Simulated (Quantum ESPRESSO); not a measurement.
Field gradients of CaCl2 from PBE PAW (JTH datasets; density from pw.x of a modified build of Quantum ESPRESSO, gradients reconstructed from it by a script). The input of pw.x:

```
&CONTROL
  calculation = 'scf'
  prefix = 'x'
  pseudo_dir = './pseudo'
  outdir = './out'
  tprnfor = .true.
/
&SYSTEM
  ibrav = 0
  nat = 12
  ntyp = 2
  ecutwfc = 50
  ecutrho = 200
  occupations = 'fixed'
  nbnd = 52
/
&ELECTRONS
  conv_thr = 1e-11
/
ATOMIC_SPECIES
Ca 40.078 Ca.GGA_PBE-JTH.UPF
Cl 35.450 Cl.GGA_PBE-JTH.UPF
CELL_PARAMETERS angstrom
    6.304530000000     0.000000000000     0.000000000000
    0.000000000000     7.658950000000     0.000000000000
    0.000000000000     0.000000000000     6.936470000000
ATOMIC_POSITIONS crystal
Ca     0.000000000000     0.846750000000     0.250000000000
Ca     0.000000000000     0.153250000000     0.750000000000
Ca     0.500000000000     0.653250000000     0.750000000000
Ca     0.500000000000     0.346750000000     0.250000000000
Cl     0.237000000000     0.108650000000     0.421610000000
Cl     0.763000000000     0.891350000000     0.578390000000
Cl     0.263000000000     0.391350000000     0.921610000000
Cl     0.737000000000     0.608650000000     0.078390000000
Cl     0.737000000000     0.391350000000     0.578390000000
Cl     0.263000000000     0.608650000000     0.421610000000
Cl     0.763000000000     0.108650000000     0.078390000000
Cl     0.237000000000     0.891350000000     0.921610000000
K_POINTS automatic
4 3 4 0 0 0
```
Geometry: a computed entry of the Materials Project; it was not checked against measured cells. It is CaCl2 in Pbcn; whether this form has been observed was not checked. Stability against distortions was not tested.

Vzz is the sum of three terms, each taken along its main axis: the smooth valence density, the ions (nucleus and frozen core) with the augmentation charges of all other spheres, and the all-electron minus smooth density in the atom's own sphere. The split hangs on the datasets.  Cores are frozen. Against all-electron runs on small test molecules, this scheme's |Vzz| missed by −3 to −9 % on Cl. Ca had no test against all-electron runs.

| site | smooth valence density | ions and other spheres | own sphere | Vzz (a.u.) |
|---|---|---|---|---|
| Ca (atoms 1, 2, 3, 4) | -0.034 | 0.034 | ___ | ___ |
| Cl (atoms 5, 6, 7, 8, 9, 10, …) | 0.131 | -0.161 | ___ | ___ |

Q: Fill in the missing entries.

A: 
- Ca (atoms 1, 2, 3, 4), own sphere: -0.041
- Ca (atoms 1, 2, 3, 4), Vzz (a.u.): -0.040
- Cl (atoms 5, 6, 7, 8, 9, 10, …), own sphere: -0.472
- Cl (atoms 5, 6, 7, 8, 9, 10, …), Vzz (a.u.): -0.502
